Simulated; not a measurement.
LiC6:
```
LiC6
1.0
    4.30917     0.00000     0.00000
   -2.15459     3.73185     0.00000
    0.00000     0.00000     3.65637
Li C
1 6
Direct
  0.00000   0.00000   0.00000
  0.00000   0.33361   0.50000
  0.00000   0.66639   0.50000
  0.66639   0.00000   0.50000
  0.33361   0.00000   0.50000
  0.66639   0.66639   0.50000
  0.33361   0.33361   0.50000
```

Relaxed with PBEsol. Special points in fractions of this cell's reciprocal vectors: Γ (0.000, 0.000, 0.000); M (0.500, 0.000, 0.000); K (0.333, 0.333, 0.000); A (0.000, 0.000, 0.500); L (0.500, 0.000, 0.500); H (0.333, 0.333, 0.500).

**Question.** List the band energies nearest the Fermi level at these points for the unnamed program at the PBEsol level (PAW).

**Answer.** In eV from the Fermi level; about four levels below and three above (degenerate sets whole), none deeper than 8.9 eV; points with the same levels are listed once.

```tsv
k	below	above
Γ	-1.38 -1.38 -1.04 -1.04	1.41 6.39 6.39
M	-7.61 -6.67 -6.22 -3.52	0.43 2.65 4.05
K	-6.98 -6.12 -5.56 -5.56	3.40 3.40 3.49
A	-2.78 -2.78 -2.02 -2.02	6.31 6.73 6.73
L	-7.57 -7.57 -4.81 -0.66	4.15 4.19 5.56
H	-7.04 -7.04 -6.95 -6.87	2.48 2.48 2.93
```

Space group P6/mmm. The workflow started from a Materials Project entry (that database holds measured and hypothetical structures alike); the Crystallography Open Database copy checked does not list it. Its standing as an ambient phase is unchecked. The PBEsol relaxation kept the symmetry of its start; whether a distortion lowers the energy is not shown.

Potentials: the earlier of the program's two PAW sets. The files were generated under PBE; for other functionals the program regenerates the frozen cores, and for LDA and PBEsol the local potential too.
